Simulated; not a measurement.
(CH3)2Te on a (110) slab of InP (F-43m (No. 216)), 4 planes, outer planes InP (top) and InP (bottom), 1 a cell of 98.2 Å², relaxed and still whole (its atoms last):

```
CELL_PARAMETERS angstrom
8.33479 0.00000 0.00000
0.00000 11.78718 0.00000
0.00000 0.00000 26.39019
ATOMIC_POSITIONS crystal
In 0.25000 0.75000 0.30314
In 0.25000 0.25000 0.30314
In 0.75000 0.75000 0.30314
In 0.75000 0.25000 0.30314
P 0.50000 0.12500 0.30314
P 0.50000 0.62500 0.30314
P 0.00000 0.12500 0.30314
P 0.00000 0.62500 0.30314
In 0.50000 0.50000 0.38210
In 0.50000 0.00000 0.38210
In 0.00000 0.50000 0.38210
In 0.00000 0.00000 0.38210
P 0.75000 0.87500 0.38210
P 0.75000 0.37500 0.38210
P 0.25000 0.87500 0.38210
P 0.25000 0.37500 0.38210
In 0.74773 0.24998 0.46404
In 0.75104 0.75132 0.46449
In 0.24934 0.25012 0.46423
In 0.25161 0.75492 0.46632
P 0.00205 0.62762 0.46171
P 0.99883 0.12628 0.46236
P 0.49958 0.62828 0.46148
P 0.49888 0.12636 0.46072
In 0.00188 0.96767 0.52669
In 0.99720 0.46875 0.52511
In 0.50335 0.98317 0.53186
In 0.49551 0.46943 0.52461
P 0.24676 0.36009 0.54885
P 0.25489 0.86443 0.55072
P 0.74544 0.36066 0.54872
P 0.75103 0.85923 0.54804
C 0.55028 0.97142 0.66958
Te 0.63019 0.11014 0.62187
C 0.46582 0.22949 0.65578
H 0.42100 0.95975 0.66462
H 0.61482 0.89587 0.65664
H 0.58048 0.99103 0.70895
H 0.34318 0.20924 0.64421
H 0.49958 0.31336 0.64162
H 0.48071 0.22462 0.69694
```

Computed with an electronic-structure code, DFT PBE+D3(BJ), scalar-relativistic, plane waves, PAW. Plane waves to 420 eV, a k mesh through Γ of 2×2×1 on the computed 41-atom cell and Gaussian smearing (0.05 eV); no spin polarisation. A dipole correction removes the field between periodic images along c.

It binds with 1.14 eV a molecule against the clean slab and the free molecule (no zero-point or thermal terms); its shortest contact is Te–In 3.00 Å. Take first-order desorption with no barrier to adsorption, no reaction on the face and an assumed prefactor of 10^13 s⁻¹.

(1) How long does a molecule stay at 473 K?

(2) Where does its peak lie in a desorption experiment heated at 1 K/s?

(3) Is this physisorption or chemisorption?

The clean reference is an ideal cut relaxed in this small cell. 

The molecule may also break up before it leaves, which wasn't tried.

Results:

(1) τ = ν⁻¹·exp(E/k_BT) with k_BT = 0.0408 eV: E/k_BT = 28.0, so τ ≈ 1×10^-1 s. It leaves within a purge of seconds.

(2) The peak obeys E/(k_B·T_p²) = (ν/β)·exp(−E/k_BT_p). Solving gives T_p ≈ 408 K (E/k_BT_p = 32.5). An error of 0.1 eV in E moves it by about 36 K, and larger molecules have larger prefactors, which lowers it.

(3) The tightest contact, Te–In 3.00 Å, is 1.07 times the sum of covalent radii, and deformation and lateral interaction add up to +0.09 eV. This is chemisorption.

Wall-clock times, where recorded: PBE+D3(BJ) cell relaxation (2 atoms), 3.2 s; PBE+D3(BJ) single point (3 runs, 9 to 41 atoms), 13 to 92 s each; PBE+D3(BJ) relaxation (4 runs, 9 to 41 atoms), 24 s to 35 min each. They ran on 4 threads of various Arm Neoverse and Intel Xeon processors. Launch command of the longest: `dft run input.yaml --threads 4 --pin off --max-ram 10240MiB --backend cpu --events-out ev --progress --plain --runs-dir out`. This isn't a like-for-like benchmark. The hosts were shared, so the times are rough. The program was a development build.
